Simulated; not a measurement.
# Settings and field gradients in BaTiO3 with Al replacing Ba

Cell: a supercell of BaTiO3 (cubic perovskite type, Pm-3m) built from a refined structure from the COD, with all atoms left at the host's positions.

Space group Im-3m (No. 229); a = 8.0120 Å.

```csv
site,Wyckoff,site symmetry,x,y,z
Al,2a,m-3m,0.5000,0.5000,0.5000
Ba,6b,4/mm.m,0.5000,0.5000,0.0000
Ti,8c,.-3m,0.2500,0.2500,0.2500
O,24h,m.m2,0.5000,0.2500,0.2500
```

One atom of each set is listed; the run and its k-mesh use a cell of 20 atoms with edges of 6.94, 6.94, 6.94 Å.

Reference run. All values are calculated (DFT, PBE, plane waves and PAW, scalar-relativistic, 420 eV cutoff, Γ-centred 3×3×3 k-points, Fermi–Dirac smearing 0.01 eV, cell charge +1), not measured.

It gives V_zz (10²¹ V/m²) O -3.18 (η 0.30), Ba -2.97 (η 0.00), Ti 0.47 (η 0.00), among others. Each of these runs changes the input as listed (caps on SCF iterations aside):

A. scf.occupations.method: fermi_dirac → gaussian; scf.occupations.width: 0.01 → 0.2; scf.convergence.dr2_threshold: not typed → 1e-05
B. hamiltonian.xc: pbe → pbesol; scf.occupations.width: 0.01 → not typed; scf.occupations.method: fermi_dirac → tetrahedron

**Question.** Which of these changes matter for the gradients?

**Answer.** 

| run | O V_zz (η) | Ba V_zz (η) | Ti V_zz (η) | largest change of a gradient tensor, all atoms | note |
| --- | --- | --- | --- | --- | --- |
| A | -3.19 (0.30) | -2.97 (0.00) | 0.47 (0.00) | 0.01 | converged |
| B | -3.08 (0.37) | -2.95 (0.00) | 0.50 (0.00) | 0.15 | converged; another functional |

Run B moves them most, on O (V_zz from -3.18 to -3.08); against its own size the tensor moves most on Ti among sites above 0.3 (by 0.02, V_zz from 0.47 to 0.50).

Run B changes hamiltonian.xc, scf.occupations together, so the table can't tell their shares apart.

On the reference run: The run isn't spin-polarised, and a state with spin may lie lower. The defect repeats with the cell of 20 atoms, so it feels its images: sites between two images don't show the values beside a lone defect, and zeros or small values of η there can come from the images' arrangement. O carries a gradient in the pure host already, so the values there aren't the defect's effect alone. This high-symmetry form of BaTiO3 is unstable when cold, to polar off-centring of Ti. The symmetry of the cell holds that distortion back, wholly or in part, and it would change the field gradients, the more the larger the distortion. A uniform background compensates the cell's charge. The defect cell has no gap above 0.1 eV on its mesh, so the values can hang on the smearing and the k-mesh. Without spin–orbit coupling (the program notes it for Ba) the gradients can shift by some per cent, and by up to a factor of two, as the program warns. The neighbours have not yet relaxed around the defect (largest force 0.58 eV/Å), so a real crystal will differ.

Time and hardware: 3 timed runs behind this (inputs of 20 atoms) took 15 s of wall time each, on one thread of Arm Neoverse V1. Launch command: `dft run input.yaml --threads 1 --pin off --max-ram 3072MiB --backend cpu --events-out ev --progress --plain --runs-dir out`. The machines were shared, so the times are rough. The program was a development build.
